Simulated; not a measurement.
KNbO3:
```cif
data_KNbO3
_chemical_formula_sum 'K1 Nb1 O3'
_space_group_name_H-M_alt 'Pm-3m'
_space_group_IT_number 221
_space_group_name_Hall '-P 4 2 3'
_cell_length_a 3.95354
_cell_length_b 3.95354
_cell_length_c 3.95354
_cell_angle_alpha 90.000
_cell_angle_beta 90.000
_cell_angle_gamma 90.000
loop_
_atom_site_label
_atom_site_type_symbol
_atom_site_symmetry_multiplicity
_atom_site_Wyckoff_symbol
_atom_site_fract_x
_atom_site_fract_y
_atom_site_fract_z
_atom_site_occupancy
K1 K 1 a 0.00000 0.00000 0.00000 1
Nb1 Nb 1 b 0.50000 0.50000 0.50000 1
O1 O 3 c 0.00000 0.50000 0.50000 1
```

Relaxed with LDA.

**Question.** Decompose the optical modes at the zone centre into irreducible representations, and say which are infrared and Raman allowed.

**Answer.** Point group m-3m: Γ_opt = 3T1u + T2u. Infrared: T1u. Raman: none.

**Question.** Assign frequencies (DFPT, LDA in a plane-wave PAW code; without the LO–TO term).

**Answer.** T1u 159i, T1u 183, T2u 232, T1u 510 cm⁻¹.

This is a known high-temperature phase of the composition, computed here at zero pressure and temperature. The cell was relaxed with LDA under the symmetry of its start. At this level the phase is dynamically unstable (imaginary phonons). The run is not spin-polarised.

Potentials: the later of the program's two PAW sets.
